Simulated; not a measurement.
Substitutions in PdPt

These are results of an electronic-structure code, DFT PBEsol, scalar-relativistic, plane waves, PAW, not measurements. (420 eV cutoff, 18×18×18 k-mesh, Gaussian smearing of 0.10 eV, no spin polarisation)

Reference structure (relaxed):

```
CELL_PARAMETERS angstrom
1.37405 0.79331 4.50971
-1.37405 0.79331 4.50971
0.00000 -1.58662 4.50971
ATOMIC_POSITIONS crystal
Pd 0.00000 0.00000 0.00000
Pt 0.50000 0.50000 0.50000
```

Each substitution replaces an element on all its sites; cell and atoms are then relaxed within the symmetry of the start. The crystals needn't be the stable forms of their compositions. Lengths are those of the primitive cell. Mesh and smearing follow each crystal's size and gap, and all runs are without spin polarisation.

Spin-orbit coupling is left out, which matters for the bands and energies of heavy elements.

Q: Give the relaxed structure after Pd→Rh, Pt→Au.

A:
```
CELL_PARAMETERS angstrom
1.39525 0.80555 4.51427
-1.39525 0.80555 4.51427
0.00000 -1.61110 4.51427
ATOMIC_POSITIONS crystal
Rh 0.00000 0.00000 0.00000
Au 0.50000 0.50000 0.50000
```
The structure is trigonal, space group R-3m (No. 166). The conventional cell has a = 2.791 Å, b = 2.791 Å, c = 13.543 Å, α = 90.00°, β = 90.00°, γ = 120.00°. Rh (site symmetry -3m) has 6 Au at 2.77 Å and 6 Rh at 2.79 Å as nearest neighbours. Au (site symmetry -3m) has 6 Rh at 2.77 Å and 6 Au at 2.79 Å as nearest neighbours.

Cost: of two of the runs behind this (PBEsol cell relaxation; inputs of 2 atoms), the shorter took 83 s of wall time and the longer 2 min, on one thread (processor not recorded). The program was a development build.
